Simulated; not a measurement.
# How far is this LiCa from the hull?

All numbers below come from DFT PBE, scalar-relativistic, plane waves, PAW. Settings: cutoff 420 eV, Γ-centred meshes spaced at most about 0.3 Å⁻¹, and about 0.25 Å⁻¹ or finer for metals (2π included), Gaussian smearing. No spin polarisation.

Energies over the elements count from the elements' standard structures at the same level, with no fitted energy shifts.

Temperature and zero-point effects are left out.

The competitors are the elements and 2 reference phases of this chemical system (from databases or known types: Li2Ca, LiCa3), relaxed at the same level; other known phases may be missing.

The candidate was reached from: close-packed layers stacked AB.

```yaml
crystal:
  lattice:
    - [3.79269, 0.00000, 0.00000]
    - [-1.89634, 3.28457, 0.00000]
    - [0.00000, 0.00000, 5.38518]
  atoms:
    - { symbol: Li, position: [0.00000, 0.00000, 0.00000] }
    - { symbol: Ca, position: [0.33333, 0.66667, 0.50000] }
```

Q: Into what would it decompose?

A: Its formation energy is 0.105 eV/atom. The lowest competing mixture at this composition is this:

| phase | space group | source | share of atoms | ΔE_f (eV/atom) |
| --- | --- | --- | --- | --- |
| Ca | - | element | 0.2500 | 0.000 |
| Li2Ca | P6_3/mmc (No. 194) | Materials Project | 0.7500 | -0.020 |

The mixture lies at -0.015 eV/atom, and the candidate lies 120 meV/atom above it. The candidate matches no cell in the subsets of the Crystallography Open Database and the Materials Project at hand. It is metastable at best. Whether it is a true minimum wasn't tested by phonons.
